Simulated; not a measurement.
# Calculated 87Sr NMR of the central transition for Sr₄SnN₄

Cell: a computed structure from the Materials Project (it need not be an observed phase), atoms as given.

```cif
data_Sr4SnN4
_symmetry_space_group_name_H-M 'P-1'
_symmetry_Int_Tables_number 2
_cell_length_a 6.4723
_cell_length_b 6.5340
_cell_length_c 9.6390
_cell_angle_alpha 71.381
_cell_angle_beta 79.421
_cell_angle_gamma 67.900
loop_
_atom_site_label
_atom_site_type_symbol
_atom_site_symmetry_multiplicity
_atom_site_Wyckoff_symbol
_atom_site_fract_x
_atom_site_fract_y
_atom_site_fract_z
Sr1 Sr 2 i 0.7706 0.5772 0.1761
Sr3 Sr 2 i 0.7416 0.2302 0.9813
Sr5 Sr 2 i 0.7290 0.4884 0.5695
Sr7 Sr 2 i 0.2322 0.9567 0.6062
Sn Sn 2 i 0.7151 0.8483 0.7567
N11 N 2 i 0.9797 0.7002 0.6085
N13 N 2 i 0.8923 0.8327 0.9262
N15 N 2 i 0.5137 0.6299 0.8057
N17 N 2 i 0.4935 0.8208 0.3671
```

One atom of each set is listed.

Computed with an electronic-structure code: DFT, PBE, plane waves and PAW, scalar-relativistic, 420 eV cutoff, Γ-centred 5×5×3 k-points, Fermi–Dirac smearing 0.02 eV.

87Sr has I = 9/2 and Q = 305.0 mb (Pyykkö 2018); at 21.1 T its Larmor frequency is ν₀ = 39.1 MHz. Only the quadrupole interaction is simulated: positions count from each site's isotropic chemical shift, and shift anisotropy, dipolar and J coupling are left out.

(1) Simulate the second-order pattern (static powder, Gaussian broadening 100 kHz) of site Sr5 (5 N at 2.54–2.76 Å).

Answers

(1) The calculation gives C_Q = 84.5 MHz and η = 0.29, so ν_Q = 3.52 MHz and the centre of gravity lies at -6689 ppm (-261 kHz).

offset (kHz), height and a bar:
```
  -1195.4          1 
  -1135.1          9 ##
  -1074.7         33 ##########
  -1014.3         49 ###############
   -954.0         54 ################
   -893.6         58 #################
   -833.2         62 ##################
   -772.9         67 ####################
   -712.5         76 #######################
   -652.1         92 ############################
   -591.8        100 ##############################
   -531.4         87 ##########################
   -471.0         74 ######################
   -410.7         68 ####################
   -350.3         64 ###################
   -289.9         61 ##################
   -229.6         60 ##################
   -169.2         59 ##################
   -108.8         58 #################
    -48.5         58 #################
     11.9         53 ################
     72.3         49 ###############
    132.6         50 ###############
    193.0         55 ################
    253.4         63 ###################
    313.7         79 ########################
    374.1         96 #############################
    434.5         80 ########################
    494.9         56 #################
    555.2         33 ##########
    615.6          9 ##
    676.0          1
```

Without spin–orbit coupling (the program notes it for Sr) the gradients can shift by some per cent, and by up to a factor of two, as the program warns.

The run took 1.7 min of wall time (1.7 min of CPU time) and 1.1 GiB at its peak, on 1 thread of Arm Neoverse V2 (aarch64; 8 cores open to the job, memory cap 2.5 GiB, no GPU), a shared host with a load of 0.9 a core.
